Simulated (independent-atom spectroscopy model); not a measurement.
# X-ray reflectivity of Ru / Rh / Fe / WO₃ / SiC

Calculated: specular X-ray reflectivity by Parratt recursion with Névot-Croce roughness and Henke factors; no beam divergence or background; θ is the grazing angle of incidence, not 2θ. Photon energy 8047.8 eV; layers from the top.

```csv
layer,density (g/cm³),thickness (nm),roughness of its top (nm)
Ru,11.13,13.1,0.84
Rh,10.99,9.88,0.57
Fe,7.59,1.84,0.61
WO₃,6.26,2.02,0.61
SiC,3.21,substrate,0.67
```

(θ (°), log₁₀ R): (0.090, -0.01), (0.130, -0.02), (0.170, -0.03), (0.210, -0.04), (0.250, -0.05), (0.290, -0.06), (0.330, -0.07), (0.370, -0.10), (0.410, -0.15), (0.450, -0.31), (0.490, -0.90), (0.530, -0.94), (0.570, -1.54), (0.610, -1.55), (0.650, -1.57), (0.690, -1.99), (0.730, -2.27), (0.770, -2.17), (0.810, -2.26), (0.850, -2.58), (0.890, -2.87), (0.930, -2.77), (0.970, -2.74), (1.010, -3.00), (1.050, -3.52), (1.090, -3.39), (1.130, -3.19), (1.170, -3.38), (1.210, -3.96), (1.250, -4.02), (1.290, -3.70), (1.330, -3.80), (1.370, -4.29), (1.410, -4.68), (1.450, -4.33), (1.490, -4.31), (1.530, -4.59), (1.570, -4.93), (1.610, -5.03), (1.650, -5.07), (1.690, -5.08), (1.730, -5.10), (1.770, -5.37), (1.810, -6.17), (1.850, -5.68), (1.890, -5.30), (1.930, -5.39), (1.970, -6.07), (2.010, -6.48), (2.050, -5.68), (2.090, -5.59), (2.130, -5.94), (2.170, -6.58), (2.210, -6.13), (2.250, -5.91), (2.290, -6.07), (2.330, -6.51), (2.370, -6.60), (2.410, -6.38), (2.450, -6.42)

The reflectivity stays below one half from 0.45° on. Away from its ends the grid shows 9 minima deeper than 0.02 in log₁₀ R, and log₁₀ R is -6.4 at 2.45°.
